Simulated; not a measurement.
Au (fcc, Cu type), conventional cell a = b = c = 4.1573 Å, α = β = γ = 90.00°. The calculation uses the primitive cell of 1 atom, to which meshes and values per cell refer.

The relaxed cell is deformed in two ways at once: its volume V is scaled, and at that volume it is stretched along z (the c axis of the conventional cell) so that c/a changes. Fractional atomic positions are held.

All values below come from PBE (plane waves to 420 eV, PAW, scalar-relativistic). k mesh 19×19×19 (Γ-centred), Fermi-Dirac smearing 0.05 eV. Compression counts positive. With partly filled bands, the response to shear is sensitive to the k mesh, so small differences along c/a are uncertain. Au was relaxed with its symmetry unable to fall. Spin-orbit coupling is left out, though Au is heavy. The PAW data are the program's earlier set. The last digit holds for this mesh only.

Changes of σxx (GPa) from the point V/V₀ = 1.000, (c/a)/(c/a)₀ = 1.000 when one coordinate moves alone (two changes are said to add if the coupling is within 5 % of the smaller one, nearly so within 20 %):

| point | change |
|---|---|
| V/V₀ = 1.000, (c/a)/(c/a)₀ = 0.920 | -0.05 |
| V/V₀ = 1.000, (c/a)/(c/a)₀ = 0.960 | 0.06 |
| V/V₀ = 0.960, (c/a)/(c/a)₀ = 1.000 | 6.36 |
| V/V₀ = 0.980, (c/a)/(c/a)₀ = 1.000 | 2.96 |
| V/V₀ = 1.020, (c/a)/(c/a)₀ = 1.000 | -2.58 |
| V/V₀ = 1.040, (c/a)/(c/a)₀ = 1.000 | -4.83 |
| V/V₀ = 1.000, (c/a)/(c/a)₀ = 1.040 | 0.49 |
| V/V₀ = 1.000, (c/a)/(c/a)₀ = 1.080 | 1.24 |

**Question.** What is the change at V/V₀ = 1.040, (c/a)/(c/a)₀ = 1.080, where both move, and how far is it from the sum?

**Answer.** The sum of the single changes is -4.83 + (1.24) = -3.59; the calculation gives -3.86, so the coupling contributes -0.27 (over 20 % of the smaller single change, not additive).

(Under strain, the slope of the energy per volume gives the stress and its curvature an elastic modulus.)
